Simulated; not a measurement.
Crystals of one structure type (CsCl type), relaxed and computed with PBEsol in a plane-wave PAW code.

```csv
crystal,a (Å),ΔH_f (eV/atom),"highest Γ mode, no LO–TO term (cm⁻¹)",B₀ by P(V) fit (GPa)
SiMo,3.020,-0.18,289,228
MoP,2.974,-0.48,214,255
MoSe,3.107,-0.02,152,205
ZrMo,3.299,0.07,203,161
MoPd,3.120,0.46,68,239
TeMo,3.295,0.25,147,174
MoW,?,?,?,?
```

**Question.** What belongs in the gaps?

**Answer.** 
- MoW, a (Å): 3.142
- MoW, ΔH_f (eV/atom): -0.01
- MoW, highest Γ mode, no LO–TO term (cm⁻¹): 186
- MoW, B₀ by P(V) fit (GPa): 300

Constructed cells (a structure type filled with these elements, in neither database checked): SiMo, CsCl type; MoP, CsCl type; MoSe, CsCl type. Typed or built starts, not in the databases checked: ZrMo, CsCl type; MoPd, CsCl type; TeMo, CsCl type; MoW, CsCl type. Unstable at this level: MoPd, CsCl type. ZrMo and TeMo, with positive formation energies, are also unstable against separating into their elements. All cells were relaxed under the symmetry of their starts (and spin orders); stability against distortions was not tested throughout. Named crystals with no word on spin ran without spin polarisation. Spin–orbit coupling is left out wherever it is not named.

Potentials: the earlier of the program's two PAW sets. The files were generated under PBE; for other functionals the program regenerates the frozen cores, and for LDA and PBEsol the local potential too.

Formation energies count from the lowest solids of the elements computed at the same level, not from gases.
